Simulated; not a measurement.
Data:

BaTiO3:
```yaml
crystal:
  lattice:
    - [4.01933, 0.00000, 0.00000]
    - [0.00000, 4.01933, 0.00000]
    - [0.00000, 0.00000, 4.01933]
  atoms:
    - { symbol: Ba, position: [0.50000, 0.50000, 0.50000] }
    - { symbol: Ti, position: [0.00000, 0.00000, 0.00000] }
    - { symbol: O, position: [0.00000, 0.50000, 0.00000] }
    - { symbol: O, position: [0.50000, 0.00000, 0.00000] }
    - { symbol: O, position: [0.00000, 0.00000, 0.50000] }
```

This is the PBE-relaxed structure.

### Question
All from PBE in a plane-wave PAW code, unless another level is named. Estimate the Born charges (a third of the trace).

### Answer
Ba +2.76, Ti +7.39, O -3.38 e.

### Question
Next, the Bader charges?

### Answer
Ba +1.54, Ti +2.22, O -1.25 e.

### Question
What about the electronic dielectric constant ε∞ (DFPT)?

### Answer
6.71.

Space group Pm-3m (cubic perovskite). This is a known high-temperature phase of the composition, computed here at zero pressure and temperature. The PBE relaxation kept the symmetry of its start. At this level the phase is dynamically unstable (imaginary phonons). No spin polarisation was allowed. Scalar-relativistic: spin–orbit coupling is off unless named, which matters more the heavier the elements.

Potentials: the later of the program's two PAW sets.
